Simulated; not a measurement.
Consider the following.

ZnO:
```cif
data_O4Zn4
_chemical_formula_sum 'O4 Zn4'
_space_group_name_H-M_alt 'Fm-3m'
_space_group_IT_number 225
_space_group_name_Hall '-F 4 2 3'
_cell_length_a 4.32983
_cell_length_b 4.32983
_cell_length_c 4.32983
_cell_angle_alpha 90.000
_cell_angle_beta 90.000
_cell_angle_gamma 90.000
loop_
_atom_site_label
_atom_site_type_symbol
_atom_site_symmetry_multiplicity
_atom_site_Wyckoff_symbol
_atom_site_fract_x
_atom_site_fract_y
_atom_site_fract_z
_atom_site_occupancy
O1 O 4 a 0.00000 0.00000 0.00000 1
Zn1 Zn 4 b 0.50000 0.50000 0.50000 1
```
(The calculation used a cell of 2 atoms; values per cell refer to that cell.)

This is the PBE-relaxed structure.

**Question.** All from plane-wave PAW PBE, unless another level is named. Estimate the electron effective mass.

**Answer.** 0.17 mₑ (isotropic).

**Question.** Give the smallest direct gap on the standard path.

**Answer.** 1.99 eV.

**Question.** Predict the band gap.

**Answer.** 0.75 eV (indirect).

**Question.** What about the conduction-band minimum?

**Answer.** at Γ.

**Question.** What about the valence-band maximum?

**Answer.** at L.

**Question.** And the weight of the conduction-edge state by species (Voronoi cells)?

**Answer.** Zn 55 %, O 45 %.

This is a known high-pressure phase of the composition, computed here at zero pressure and temperature. The PBE relaxation kept the symmetry of its start; whether a distortion lowers the energy is not shown. The volume moved by 21 % from the start of the relaxation.

Potentials: the later of the program's two PAW sets.
